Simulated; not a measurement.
**GaPt3 and its competing phases**

Computed with DFT PBE, scalar-relativistic, plane waves, PAW. Settings: cutoff 420 eV, Γ-centred meshes spaced at most about 0.3 Å⁻¹, and about 0.25 Å⁻¹ or finer for metals (2π included), Gaussian smearing. No spin polarisation.

The zero of energy is the elements' standard structures at the same level; no fitted shifts are applied.

These are static total energies at zero pressure. Spin–orbit coupling, which can matter for Pt, is left out.

The competitors are the elements and 8 reference phases of this chemical system (from databases or known types: Ga2Pt, Ga3Pt2, Ga3Pt5, Ga5Pt, Ga7Pt3, GaPt, GaPt2, GaPt3), relaxed at the same level; other known phases may be missing.

The candidate was reached from: AlFe3 type (Fm-3m).

```cif
data_structure
_symmetry_space_group_name_H-M 'Fm-3m'
_symmetry_Int_Tables_number 225
_cell_length_a 6.2995
_cell_length_b 6.2995
_cell_length_c 6.2995
_cell_angle_alpha 90.000
_cell_angle_beta 90.000
_cell_angle_gamma 90.000
_cell_volume 249.99
loop_
_atom_site_label
_atom_site_type_symbol
_atom_site_symmetry_multiplicity
_atom_site_Wyckoff_symbol
_atom_site_fract_x
_atom_site_fract_y
_atom_site_fract_z
_atom_site_occupancy
Ga1 Ga 4 a 0.00000 0.00000 0.00000 1
Pt1 Pt 4 b 0.50000 0.00000 0.00000 1
Pt2 Pt 8 c 0.25000 0.75000 0.75000 1
```

Problem. Where does it stand against these competitors?

Solution. Not the lowest form: another structure of the same formula lies lower. Its formation energy is -0.254 eV/atom. The lowest competing phase at this composition is this:

```tsv
phase	space group	source	share of atoms	ΔE_f (eV/atom)
GaPt3	P4/mbm (No. 127)	COD	1.0000	-0.442
```

The candidate lies 188 meV/atom above this phase (189 meV/atom from unrounded values). The candidate matches no cell in the subsets of the Crystallography Open Database and the Materials Project at hand. It is metastable at best. Whether it is a true minimum wasn't tested by phonons. It has the BiF3 (D0_3) type.
